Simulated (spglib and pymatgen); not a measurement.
A powder of Zn3P2 is tetragonal.

Simulated powder pattern, Cu Kα, λ = 1.54184 Å (kinematic, ideal powder, no thermal factors, no anomalous dispersion; the 18 strongest lines at most, above 1 %, up to 2θ = 90°):

```csv
2θ (°),I/Imax (%)
23.49,9.5
26.01,16
27.22,27
29.44,26
31.49,47
31.62,20
32.55,38
34.46,15
37.13,18
45.13,54
45.22,100
56.14,11
56.74,9.3
61.84,14
64.59,10
65.73,14
79.78,9.1
83.37,22
```

Q: Index the lines and give the lattice centring and cell parameters.

A: Centring P, a = b = 8.0364 Å, c = 11.3200 Å, α = β = γ = 90.00°. Lines: 23.49° (201), 26.01° (211), 27.22° (202), 29.44° (212), 31.49° (220), 31.62° (004), 32.55° (203), 34.46° (213), 37.13° (302), 45.13° (400), 45.22° (224), 56.14° (404), 56.74° (423), 61.84° (207), 64.59° (522), 65.73° (440), 79.78° (427), 83.37° (624). The structure behind the pattern has space group P4₂/nmc, origin choice 1 (No. 137); the lines alone need not fix it.

Coordinates from mp-2071 of the Materials Project (computed, not measured). (spglib and pymatgen; tolerance 0.01 Å.)
